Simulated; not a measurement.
MgS in space group Pm-3n (No. 223; Mg on 6c, S on 6d) at seven volumes, plane-wave PAW r²SCAN, scaled uniformly. One row is withheld.

| V (Å³/atom) | P (GPa) | gap on the k-mesh (eV) |
|---|---|---|
| 25.418 | 5.41 | 3.70 |
| 26.256 | 3.33 | 3.67 |
| 27.094 | ? | ? |
| 27.932 | 0.01 | 3.57 |
| 28.770 | -1.32 | 3.51 |
| 29.608 | -2.46 | 3.45 |
| 30.446 | -3.44 | 3.38 |

Fit the shown pressures and predict the withheld one.

Third-order Birch–Murnaghan: P = (3/2)B₀(x^(7/2) − x^(5/2))[1 + (3/4)(B′ − 4)(x − 1)] with x = (V₀/V)^(2/3). Least squares on the six rows gives V₀ = 27.936 Å³/atom, B₀ = 47.46 GPa, B′ = 3.98. At V = 27.094, x = 1.0206 and P = 1.54 GPa. The run itself gave 1.55 GPa.

Do the same for the gap.

A parabola in y = ln(V/V₀) gives E_g = 3.57 + (-1.8)y + (-5)y² eV; at y = -0.0306 that is 3.62 eV. The run gave 3.62 eV.

The start of the workflow was typed in or built on a structure type; neither database checked (COD, Materials Project) lists it. COD files the formula under space group No. 225. Its standing as an ambient phase is unchecked. The cell was relaxed with r²SCAN under the symmetry of its start; its stability against distortions is not shown here.

Potentials: the earlier of the program's two PAW sets. The files were generated under PBE; for other functionals the program regenerates the frozen cores, and for LDA and PBEsol the local potential too.
